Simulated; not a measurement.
Geometry optimisation: input, command and trajectory.

```yaml
crystal:
  lattice:
    - [1.8613008717, 1.0746225593, 12.5034468379]
    - [-1.8613008717, 1.0746225593, 12.5034468379]
    - [0.0, -2.1492451186, 12.5034468379]
  atoms:
    - { symbol: Hf, position: [0.7889823033, 0.7889823033, 0.7889823033] }
    - { symbol: Hf, position: [0.1852308262, 0.1852308262, 0.1852308262] }
    - { symbol: I, position: [0.3919369932, 0.3919369932, 0.3919369932] }
    - { symbol: I, position: [0.5822761363, 0.5822761363, 0.5822761363] }
    - { symbol: "N", position: [0.1294215214, 0.1294215214, 0.1294215214] }
    - { symbol: "N", position: [0.8447916081, 0.8447916081, 0.8447916081] }
    - { symbol: Ca, position: [-0.0128934352, -0.0128934352, -0.0128934352] }
basis:
  ecutwfc: 420
kpoints:
  mp_grid: { grid: [12, 12, 12] }
hamiltonian:
  xc: pbe
  dispersion: d3bj
scf:
  occupations: { method: gaussian, width: 0.01 }
output:
  forces: true
  stress: true
  eigenvalues: true
relax:
  adjacent_minimum: "off"
  f_tol: 0.025
  max_steps: 70
  cell: { stress_tol: 0.12 }
```

```bash
dft run input.yaml --threads 2 --pin off --max-ram 5120MiB --backend cpu --events-out ev --progress --plain --runs-dir out
```

Method: DFT PBE+D3(BJ), scalar-relativistic, plane waves, PAW.

Of 5 frames 5 are shown, positions in Å and forces in eV/Å; the SCF threshold varies from step to step. Steps run on the plane waves of an earlier cell, with a Pulay correction in the pressure. The basis is chosen afresh for the last frame, the zero of the energies, and can be on the way; energy and pressure step there, also at an unchanged geometry.

```xyz
7
Lattice="1.8613 1.0746 12.5034 -1.8613 1.0746 12.5034 0.0000 -2.1492 12.5034" Properties=species:S:1:pos:R:3:forces:R:3 pbc="T T T" step=1 free_energy_over_end_meV_per_atom=1.02 pressure_GPa=-0.13
Hf    0.0000    0.0000   29.5950    0.0000    0.0000   -0.1290
Hf    0.0000    0.0000    6.9481    0.0000    0.0000    0.1290
I     0.0000    0.0000   14.7017    0.0000    0.0000    0.0680
I     0.0000    0.0000   21.8414    0.0000    0.0000   -0.0680
N     0.0000    0.0000    4.8546    0.0000    0.0000   -0.0230
N     0.0000    0.0000   31.6884    0.0000    0.0000    0.0230
Ca    0.0000    0.0000   -0.4836    0.0000    0.0000    0.0000
7
Lattice="1.8575 1.0724 12.5251 -1.8575 1.0724 12.5251 0.0000 -2.1448 12.5251" Properties=species:S:1:pos:R:3:forces:R:3 pbc="T T T" step=2 free_energy_over_end_meV_per_atom=0.40 pressure_GPa=0.16
Hf    0.0000    0.0000   29.6388    0.0000    0.0000   -0.0170
Hf    0.0000    0.0000    6.9676    0.0000    0.0000    0.0170
I     0.0000    0.0000   14.7456    0.0000    0.0000    0.0340
I     0.0000    0.0000   21.8608    0.0000    0.0000   -0.0340
N     0.0000    0.0000    4.8701    0.0000    0.0000   -0.0660
N     0.0000    0.0000   31.7363    0.0000    0.0000    0.0660
Ca    0.0000    0.0000   -0.4845    0.0000    0.0000    0.0000
7
Lattice="1.8546 1.0708 12.6836 -1.8546 1.0708 12.6836 0.0000 -2.1416 12.6836" Properties=species:S:1:pos:R:3:forces:R:3 pbc="T T T" step=3 free_energy_over_end_meV_per_atom=0.34 pressure_GPa=0.18
Hf    0.0000    0.0000   30.0216    0.0000    0.0000    0.0200
Hf    0.0000    0.0000    7.0479    0.0000    0.0000   -0.0200
I     0.0000    0.0000   14.9947    0.0000    0.0000   -0.0510
I     0.0000    0.0000   22.0749    0.0000    0.0000    0.0510
N     0.0000    0.0000    4.9426    0.0000    0.0000   -0.0050
N     0.0000    0.0000   32.1269    0.0000    0.0000    0.0050
Ca    0.0000    0.0000   -0.4906    0.0000    0.0000    0.0000
7
Lattice="1.8566 1.0719 12.6443 -1.8566 1.0719 12.6443 0.0000 -2.1438 12.6443" Properties=species:S:1:pos:R:3:forces:R:3 pbc="T T T" step=4 free_energy_over_end_meV_per_atom=0.15 pressure_GPa=-0.07
Hf    0.0000    0.0000   29.9270    0.0000    0.0000    0.0100
Hf    0.0000    0.0000    7.0277    0.0000    0.0000   -0.0100
I     0.0000    0.0000   14.9226    0.0000    0.0000    0.0060
I     0.0000    0.0000   22.0321    0.0000    0.0000   -0.0060
N     0.0000    0.0000    4.9225    0.0000    0.0000    0.0040
N     0.0000    0.0000   32.0322    0.0000    0.0000   -0.0040
Ca    0.0000    0.0000   -0.4891    0.0000    0.0000    0.0000
7
Lattice="1.8566 1.0719 12.6443 -1.8566 1.0719 12.6443 0.0000 -2.1438 12.6443" Properties=species:S:1:pos:R:3:forces:R:3 pbc="T T T" step=5 free_energy_over_end_meV_per_atom=0.00 pressure_GPa=-0.06
Hf    0.0000    0.0000   29.9270    0.0000    0.0000    0.0090
Hf    0.0000    0.0000    7.0277    0.0000    0.0000   -0.0090
I     0.0000    0.0000   14.9226    0.0000    0.0000    0.0070
I     0.0000    0.0000   22.0321    0.0000    0.0000   -0.0070
N     0.0000    0.0000    4.9225    0.0000    0.0000    0.0040
N     0.0000    0.0000   32.0322    0.0000    0.0000   -0.0040
Ca    0.0000    0.0000   -0.4891    0.0000    0.0000    0.0000
```

The run took 4.4 min on 2 threads of Arm Neoverse V2, with other jobs on the host, peak memory 1.4 GiB.

Spin–orbit coupling is left out, which can shift energies with elements as heavy as these.